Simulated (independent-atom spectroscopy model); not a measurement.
# EuAl₂Au₂: ion backscattering

Material: EuAl₂Au₂, density 9.684 g/cm³ (from a DFT-relaxed cell). Simulated ion backscattering from a thin film (Rutherford cross sections with L'Ecuyer screening, mean atomic weights, no energy loss or resonances); ideal resolution, and atoms about as light as the ion give no peak.

Conditions: 2 MeV ⁴He ions, scattering angle 170°.

| energy (keV) | assignment | relative intensity | kinematic factor | cross section (b/sr) |
| --- | --- | --- | --- | --- |
| 1105 | Al | 2.6 | 0.5525 | 0.212 |
| 1801 | Eu | 31.9 | 0.9007 | 5.15 |
| 1845 | Au | 100.0 | 0.9225 | 8.07 |

Question: How do the shares of the listed intensity compare with the atomic fractions?

Answer: Au: 74.3 % of the intensity, 40.0 % of the atoms; Eu: 23.7 % of the intensity, 20.0 % of the atoms; Al: 2.0 % of the intensity, 40.0 % of the atoms. The Rutherford cross section grows roughly as Z².
